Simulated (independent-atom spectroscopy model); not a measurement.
# Ion backscattering of ErIn₂Sn

Material: ErIn₂Sn, density 8.71 g/cm³ (from a DFT-relaxed cell). Simulated ion backscattering from a thin film (Rutherford cross sections with L'Ecuyer screening, mean atomic weights, no energy loss or resonances); ideal resolution, and atoms about as light as the ion give no peak.

Conditions: 2 MeV ⁷Li ions, scattering angle 160°.

```csv
energy (keV),assignment,relative intensity,kinematic factor,cross section (b/sr)
1577,In,100.0,0.7887,7.29
1590,Sn,52.1,0.7949,7.59
1699,Er,95.9,0.8497,14.0
```

Question: How do the shares of the listed intensity compare with the atomic fractions?

Answer: In: 40.3 % of the intensity, 50.0 % of the atoms; Er: 38.7 % of the intensity, 25.0 % of the atoms; Sn: 21.0 % of the intensity, 25.0 % of the atoms. The Rutherford cross section grows roughly as Z².
